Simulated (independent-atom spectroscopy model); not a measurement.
# Rb₂CO₃: electron backscattering and penetration

Material: Rb₂CO₃, density 3.564 g/cm³ (from a DFT-relaxed cell). Monte Carlo simulation with 6000 electron tracks, free-atom Dirac elastic cross sections and the Joy-Luo stopping power; no straggling, secondaries or channelling.

Input settings:

```yaml
task: "sem"
elements: ["Rb", "C", "O"]
counts: [2, 1, 3]
density: 3.564   # g/cm^3
beam_energy: [5, 7, 50]   # keV
tilt: 0   # deg
```

Beam tilt 0° from the normal.

```
beam (keV)  backscatter coefficient  mean exit energy / beam energy  depth holding 99 % of tracks (nm)  median deposition depth (nm)  radius holding 90 % of exits (nm)
         5                     0.27                            0.68                                270                            87                                140
         7                     0.26                            0.68                                460                           150                                250
        50                     0.28                            0.68                              12000                          3800                               7000
```

Run: 2.1 s of CPU time on 1 thread of Intel(R) Xeon(R) Processor @ 2.60GHz (shared host), peak memory 0.87 GiB.
